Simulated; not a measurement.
RbBi: distorted cells

The calculation used DFT PBEsol, scalar-relativistic, plane waves, PAW.

Cutoff 420 eV; k points 10×10×12 on the computed 2-atom cell (Γ-centred); Gaussian smearing, width 0.10 eV; no spin polarisation.

Reference cell:

```xyz
2
Lattice="4.6853 0.0000 0.0000 0.0000 4.6853 0.0000 0.0000 0.0000 3.8589" Properties=species:S:1:pos:R:3 pbc="T T T"
Rb    2.3426    2.3426    1.9294
Bi    0.0000    0.0000    0.0000
```

Each variant moves atoms of this cell by the vectors given, if any (Å), and then applies a symmetric strain (tensor components, Cartesian axes). The reference cell isn't relaxed at this level. Energies are per atom at zero smearing, counted from the lowest variant. Pressure is positive in compression.

1. strain (xx yy zz yz xz xy, %) -0.15 -0.15 -9.16 0.00 0.00 0.00
2. strain (xx yy zz yz xz xy, %) 5.75 5.75 -0.25 0.00 0.00 0.00
3. strain (xx yy zz yz xz xy, %) 1.65 1.65 10.65 0.00 0.00 0.00
4. strain (xx yy zz yz xz xy, %) 2.11 2.11 -3.89 0.00 0.00 0.00

| result | ΔE (meV/atom) | P (GPa) |
| --- | --- | --- |
| A | 34.1 | -1.60 |
| B | 98.5 | -2.54 |
| C | 147.0 | -2.60 |
| D | 0.0 | -0.10 |

**Question.** Which variant gave which result?

**Answer.** A is 4, B is 2, C is 3, D is 1. The pressure falls as the cell grows: from the smallest volume to the largest the variants are 1, 4, 2, 3.

Spin–orbit coupling is left out, which can shift energies with elements as heavy as these.

Run times: 4 timed runs behind this (PBEsol single point; inputs of 2 atoms) took 17 to 22 s of wall time each, on one thread (processor not recorded). Launch command: `dft run input.yaml --threads 1 --pin off --max-ram 1331MiB --backend cpu --events-out ev --progress --plain --runs-dir out`. The program was a development build.
